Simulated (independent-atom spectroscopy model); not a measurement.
Simulated ion backscattering from a thin film (Rutherford cross sections with L'Ecuyer screening, mean atomic weights, no energy loss or resonances); ideal resolution, and atoms about as light as the ion give no peak. Conditions: 2 MeV ⁴He ions, scattering angle 165°.

Question: Which composition gives this spectrum?

```tsv
energy (keV)	relative intensity
732	14.6
1001	9.2
1529	100.0
```

In this model the signal per atom, relative to the largest, is 0.0729 for the peak at 732, 0.147 for the peak at 1001, 1.00 for the peak at 1529.

A. NaNi₂O₄
B. Na₅Ni₈O₁₆
C. Na₄Ni₅O₁₀
D. Na₂Ni₂O₅

Answer: B. Assignments: 732 O, 1001 Na, 1529 Ni. Intensity over signal per atom gives O 14.6/0.0729 ≈ 200, Na 9.2/0.147 ≈ 62, Ni 100.0/1.00 ≈ 100, in the ratio 16 : 5 : 8.
